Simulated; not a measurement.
Consider the following.

Ru:
Space group P6₃/mmc (No. 194); a = b = 2.6788 Å, c = 8.6075 Å, α = β = 90.00°, γ = 120.00°

| atom | site | symmetry | x | y | z |
|---|---|---|---|---|---|
| Ru | 2a | -3m. | 0.0000 | 0.0000 | 0.0000 |
| Ru | 2d | -6m2 | 0.6667 | 0.3333 | 0.2500 |

This is the PBEsol-relaxed structure.

Q: All from plane-wave PAW PBEsol, unless another level is named. Estimate the density of states at the Fermi level.

A: 1.1 states/eV per atom (mean over ±0.08 eV).

Q: Predict the gap with spin–orbit coupling.

A: none (metallic).

Space group P6_3/mmc (dhcp (α-La type)). The start of the workflow was typed in or built on a structure type. Its sites differ from those of the usual phase in this space group: another stacking or structure type. The cell was relaxed with PBEsol under the symmetry of its start; of distortions, only those at the zone centre were tested. The run is not spin-polarised. Axis ratios of metals converge slowly with the k-mesh, so a and c are less sure than the volume. Scalar-relativistic: spin–orbit coupling is off unless named, which matters more the heavier the elements.

Potentials: the earlier of the program's two PAW sets. The files were generated under PBE; for other functionals the program regenerates the frozen cores, and for LDA and PBEsol the local potential too.
